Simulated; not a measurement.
A decomposition energy, worked out: CdHO

Computed with an electronic-structure code, DFT PBE, scalar-relativistic, plane waves, PAW. Settings: cutoff 420 eV, Γ-centred meshes spaced at most about 0.3 Å⁻¹, and about 0.25 Å⁻¹ or finer for metals (2π included), Gaussian smearing. No spin polarisation.

Energies over the elements count from the elements' standard structures at the same level (H₂, O₂ as molecules), with no fitted energy shifts.

All energies are static (0 K, no zero-point motion). With hydrogen, zero-point motion can shift formation energies by some tens of meV/atom.

A trial sheet of CdHO (reached from: LiHO type; relaxed: layer group p4/nmm (No. 64), a = 4.362 Å, b = 4.362 Å, γ = 90.0°, thickness 4.45 Å between the outermost nuclei) has a formation energy of -0.557 eV/atom. At its composition the lowest mixture among the elements and 5 reference phases computed alike (others may be missing) consists of these:

```json
{"phase": "Cd (solid)", "source": "element", "ΔE_f (eV/atom)": "-0.003"}
{"phase": "CdH2O2 (P1)", "source": "Materials Project", "ΔE_f (eV/atom)": "-1.042"}
```

The lowest database cell of Cd (-0.003) lies slightly below the reference, hence the non-zero entry.

Question: Write the balanced decomposition and find its energy per atom, per formula unit and per mole of formula units.

Answer: Balancing Cd, H and O gives 2 CdHO → Cd + CdH2O2. The left side holds 6 atoms, and the products take 1/6 (Cd) and 5/6 (CdH2O2) of them. The mixture therefore lies at 1/6 × (-0.003) + 5/6 × (-1.042) = -0.869 eV/atom. The reaction energy is -0.869 − (-0.557) = -0.312 eV/atom. Times 3 atoms that is -0.936 eV per CdHO, and times 96.485 it is -90 kJ per mole of CdHO. Decomposition is downhill, so the trial structure is unstable against this mixture. The rivals are bulk phases, so the margin includes the cost of making a free sheet.
